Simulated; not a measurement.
**TiAg: what symmetry allows forces and stress to be**

```
Ti Ag
1.0
     2.94498    0.00000    0.00000
     0.00000    2.94498    0.00000
     0.00000    0.00000    3.77045
Ti Ag
1 1
Cartesian
  1.4725 1.4725 1.9777
  0.0000 0.0000 -0.0925
```

The calculation used an electronic-structure code, DFT PBE, scalar-relativistic, plane waves, PAW.

Settings: cutoff 420 eV, Γ-centred mesh 12×12×10 on the computed 2-atom cell, Gaussian smearing of 0.10 eV; no spin polarisation.

This distorted cell has space group P4mm, with 8 operations.

Without a calculation: in which directions can each atom feel a force?

A force must be left unchanged by every operation that keeps its atom in place, so it lies in the space that those operations leave fixed. Atoms that the group maps onto each other feel forces of one size.
```tsv
atom	site symmetry	operations at the site	equivalent to atom	allowed force (Cartesian)
Ti1	4mm	8	1	along (0.00, 0.00, 1.00)
Ag2	4mm	8	2	along (0.00, 0.00, 1.00)
```

That leaves 2 independent force components of 6, tied by 1 condition that the forces sum to zero, so 1 remains. A relaxation in this cell that keeps the symmetry moves the atoms in these directions alone.

And the stress tensor?

It must be invariant under the point group, which leaves 2 independent components: yz, xz, xy vanish; xx = yy.

Do the computed values obey this?

Yes. Forces (eV/Å):
```
Ti1  0.000  0.000 -1.248
Ag2  0.000  0.000  1.248
```

Stress (GPa, compression positive, xx yy zz yz xz xy): 8.08 8.08 12.45 0.00 0.00 0.00. The program imposes the same operations on density, forces and stress, so this confirms the analysis and is no independent test of the calculation.

The PBE single point behind this (2 atoms in its input) took 20 s (wall time) on one thread (processor not recorded). Launch command: `dft run input.yaml --threads 1 --pin off --max-ram 1331MiB --backend cpu --events-out ev --progress --plain --runs-dir out`. The program was a development build.
